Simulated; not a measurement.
## Formation energy of MoSi2-type PaIr₂

Computed with an electronic-structure code (plane waves, PAW, 420 eV cutoff): PBE, scalar-relativistic, collinear spin, Γ-centred 14×14×14 mesh, 0.05 eV Gaussian smearing; PAW files: the program's generated set soft_2.

This is a trial structure made by placing the elements on a prototype's sites, so it needn't be the stable form.

Symmetry: I4/mmm, No. 139, tetragonal system. The conventional cell has a = 3.611 Å, b = 3.611 Å, c = 8.667 Å, α = 90.00°, β = 90.00°, γ = 90.00°. Pa (site symmetry 4/mmm) is surrounded by 10 Ir at 2.91 to 2.94 Å. Ir (site symmetry 4mm) is surrounded by 5 Ir at 2.79 to 2.98 Å and 5 Pa at 2.91 to 2.94 Å. (Shells end 15 % past the nearest neighbour.)

The elements were computed in their standard states with the same datasets, cutoff and functional (metals past bismuth relaxed, though not below 94.5 % of their measured volumes, the rest of the way estimated from pressure and bulk modulus). Total energies depend on the potentials used, so only differences within one code and one set of settings carry meaning.

Energy of the relaxed cell (3 atoms, smearing extrapolated to zero): -37519.851 eV. Elements, in eV/atom: Pa -13647.811, Ir -11935.311.

Problem. What is the formation energy?

Solution. [-37519.851 − (1 × -13647.811 + 2 × -11935.311)] / 3 = -0.47 eV/atom, or -46 kJ per mole of atoms.

The value is for 0 K, without zero-point energy. A negative value shows stability against the elements alone, not against other compounds or structures.

The calculation's cell holds 47 valence electrons, an odd number. Without magnetic order each band takes two, so one stays part-filled and the crystal must be a metal. (Only strong correlation, outside this picture, could make a Mott insulator of it.)

No spin–orbit coupling, a notable omission for heavy elements. The run wasn't fully tested for a lower electronic state.

Cost: the run behind this (3 atoms in its input, 2 SCF iterations) took 3.5 min of wall time on 2 threads (processor not recorded). The program was a development build.
